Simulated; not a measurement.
## Frozen-phonon scan for C (space group Fmmm)

C (space group Fmmm)

```
CELL_PARAMETERS angstrom
      0.00000     4.23294     6.74690
      1.22286     2.11647     6.74690
      1.22286     2.11647     0.00000
ATOMIC_POSITIONS crystal
  C  0.66667 0.83333 0.16667
  C  0.16667 0.83333 0.16667
  C  0.33333 0.16667 0.83333
  C  0.83333 0.16667 0.83333
```

The atoms are displaced by Q × the pattern below (from a DFPT mode at Z = (0.5, 0.5, 0.0), largest move 1; Q in Å), at fixed cell. (q is in reciprocal vectors of the primitive cell; the cell shown is doubled to hold the pattern.)

| atom | x | y | z |
|---|---|---|---|
| C1 | 0.000 | 1.000 | 0.000 |
| C2 | 0.000 | -1.000 | 0.000 |
| C3 | 0.000 | 1.000 | 0.000 |
| C4 | 0.000 | -1.000 | 0.000 |

All values below come from LDA (plane waves to 420 eV, PAW, scalar-relativistic). k mesh 16×16×16 (Γ-centred), Fermi-Dirac smearing 0.05 eV. E stands for the smeared free energy. With partly filled bands, energies and forces of such displacements shift with the k mesh and the smearing. C was relaxed with its symmetry unable to fall. The relaxation of C began in Cmme and ended in this group. This cell is a hypothetical stacking of flat graphite-like layers, and the pattern slides neighbouring layers against each other. LDA has no van der Waals term, which matters between such layers. The measured ambient cells of C at hand have space group No. 194 or 225 or 227. The zero of ΔE is the undisplaced structure.

| Q (Å) | ΔE (meV/cell) | −dE/dQ from forces (eV/Å) |
|---|---|---|
| -0.660 | 10.6 | 0.106 |
| -0.550 | 0.7 | 0.071 |
| -0.440 | -4.8 | 0.029 |
| -0.330 | -6.0 | -0.006 |
| -0.220 | -4.1 | -0.025 |
| -0.110 | -1.3 | -0.022 |
| 0.000 | 0.0 | 0.000 |
| 0.110 | -1.3 | 0.022 |
| 0.220 | -4.1 | 0.025 |
| 0.330 | -6.0 | 0.006 |
| 0.440 | -4.8 | -0.029 |
| 0.550 | 0.7 | -0.071 |
| 0.660 | 10.6 | -0.106 |

Key numbers:

- Energy at Q = 0.660 Å = 10.6 meV/cell
- Space group of the distorted cell = Cmcm (No. 63), lowered from Fmmm
- Symmetry of the curve = even: the same for both signs
- Shape of the curve = a double well: the undisplaced structure is a maximum between two minima
- Position of the deepest minimum (fit) = 0.35 Å from zero
- Depth of the well (fit) = 6.0 meV/cell, cell held fixed
- Harmonic wavenumber from the curvature (finite differences) = 36i cm⁻¹
- Wavenumber by perturbation theory (DFPT, on another k mesh) = 36i cm⁻¹

The 13 points together took around 3 core-minutes (rough).

(For displaced atoms, the force is minus the slope of the energy, and its curvature is a force constant, which sets phonon frequencies.)
